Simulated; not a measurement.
In DFT-PBE with PAW potentials, Be$_{2}$B in the fluorite or antifluorite type structure (Fm-3m) relaxes to a = 4.569 Å. B has 8 nearest neighbours from 1.98 Å (cubic). Its formation energy from the elements is 0.040 eV/atom, with no fitted shifts.

Electronic character: metallic (no gap).

An equation-of-state fit gives a bulk modulus of 146 GPa.

The workflow started from an entry of the Crystallography Open Database (COD). Its standing as an ambient phase is unchecked. The PBE relaxation kept the symmetry of its start; its stability against distortions is not shown here. The references are the lowest solids computed at this level, not always the standard phases.

Potentials: the later of the program's two PAW sets.
